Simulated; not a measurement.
Consider the following.

SiO2:
Space group P4₂/nmc, origin choice 1 (No. 137); a = b = 2.821 Å, c = 8.605 Å, α = β = γ = 90.00°

```
atom  site  symmetry       x       y       z
----  ----  --------  ------  ------  ------
Si      2a      -4m2  0.0000  0.0000  0.0000
O       4d      2mm.  0.0000  0.5000  0.0993
```

This is the PBEsol-relaxed structure.

Q: All from DFT-PBEsol with PAW potentials, unless another level is named. Predict the static dielectric constant ε0 (ions relaxed, cell fixed).

A: 6.26 (xx = yy), 2.89 (zz).

Q: Next, the Born charges (a third of the trace)?

A: Si +3.13, O -1.56 e.

Space group P4_2/nmc. The cell is a constructed one: a structure type filled with these elements; neither database checked (COD, Materials Project) lists it. It is not the phase usual at ambient conditions (space group No. 92, 152, 154). Symmetry was held in the PBEsol relaxation; phonons on a q-mesh show no instability.

Potentials: the earlier of the program's two PAW sets. The files were generated under PBE; for other functionals the program regenerates the frozen cores, and for LDA and PBEsol the local potential too.
